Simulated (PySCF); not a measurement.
A molecule has these computed properties:

| Item | Result |
|---|---|
| highest occupied level (B3LYP/def2-TZVPD, PySCF; gas phase, geometry B3LYP-D3(BJ)/def2-TZVP) | -15.65 eV |
| highest occupied level (r2SCAN/def2-TZVPD, PySCF; gas phase, geometry B3LYP-D3(BJ)/def2-TZVP) | -14.67 eV |
| highest occupied level (PBE/def2-TZVPD, PySCF; gas phase, geometry B3LYP-D3(BJ)/def2-TZVP) | -14.34 eV |
| orbital gap (B3LYP/def2-TZVPD, PySCF; gas phase, geometry B3LYP-D3(BJ)/def2-TZVP) | 9.28 eV |
| orbital gap (r2SCAN/def2-TZVPD, PySCF; gas phase, geometry B3LYP-D3(BJ)/def2-TZVP) | 8.34 eV |
| orbital gap (PBE/def2-TZVPD, PySCF; gas phase, geometry B3LYP-D3(BJ)/def2-TZVP) | 7.34 eV |

Identify it.
A) C2H7O+ (SMILES CC[OH2+])
B) C2H3F2+ (SMILES C[C+](F)F)
C) CH5CdNO (SMILES C[O][Cd][NH2])
D) H3O3Ti+ (SMILES [OH][Ti+]([OH])[OH])

A, C2H7O+ (SMILES CC[OH2+]). The others differ: C2H3F2+ (SMILES C[C+](F)F) has highest occupied level -17.00 eV (PBE/def2-TZVPD, PySCF; gas phase, geometry PBE-D3(BJ)/def2-SVP) and orbital gap 6.19 eV (PBE/def2-TZVPD, PySCF; gas phase, geometry PBE-D3(BJ)/def2-SVP); H3O3Ti+ (SMILES [OH][Ti+]([OH])[OH]) has orbital gap 3.72 eV (PBE/def2-TZVPD, PySCF; gas phase, geometry PBE0-D3(BJ)/def2-SVP) and orbital gap 5.70 eV (B3LYP/def2-TZVPD, PySCF; gas phase, geometry PBE0-D3(BJ)/def2-SVP); CH5CdNO (SMILES C[O][Cd][NH2]) has highest occupied level -5.58 eV (PBE/def2-TZVPD, PySCF; gas phase, geometry B3LYP-D3(BJ)/def2-SVP) and highest occupied level -6.84 eV (B3LYP/def2-TZVPD, PySCF; gas phase, geometry B3LYP-D3(BJ)/def2-SVP).
